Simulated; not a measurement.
Data:

NbSiO:
```yaml
crystal:
  lattice:
    - [3.26749, 0.00000, 0.00000]
    - [0.00000, 3.26749, 0.00000]
    - [0.00000, 0.00000, 6.89415]
  atoms:
    - { symbol: Nb, position: [0.00000, 0.50000, 0.70103] }
    - { symbol: Nb, position: [0.50000, 0.00000, 0.29897] }
    - { symbol: Si, position: [0.00000, 0.00000, 0.00000] }
    - { symbol: Si, position: [0.50000, 0.50000, 0.00000] }
    - { symbol: O, position: [0.50000, 0.00000, 0.60963] }
    - { symbol: O, position: [0.00000, 0.50000, 0.39037] }
```

This is the r²SCAN-relaxed structure.

Task: All from DFT-r²SCAN with PAW potentials, unless another level is named. Predict the density of states at the Fermi level.

Result: 0.54 states/eV per atom (mean over ±0.08 eV).

Task: What about the formation energy from the elements (no fitted shifts)?

Result: -1.20 eV/atom.

Task: Next, the gap with spin–orbit coupling?

Result: none (metallic).

Space group P4/nmm. The start of the workflow was typed in or built on a structure type; neither database checked (COD, Materials Project) lists it. Whether it is the stable phase at ambient conditions was not checked. The r²SCAN relaxation kept the symmetry of its start; whether a distortion lowers the energy is not shown. The workflow began spin-polarised and lost its moments. The references are the lowest solids computed at this level, not always the standard phases (solids in place of the gases). Scalar-relativistic: spin–orbit coupling is off unless named, which matters more the heavier the elements.

Potentials: the earlier of the program's two PAW sets. The files were generated under PBE; for other functionals the program regenerates the frozen cores, and for LDA and PBEsol the local potential too.
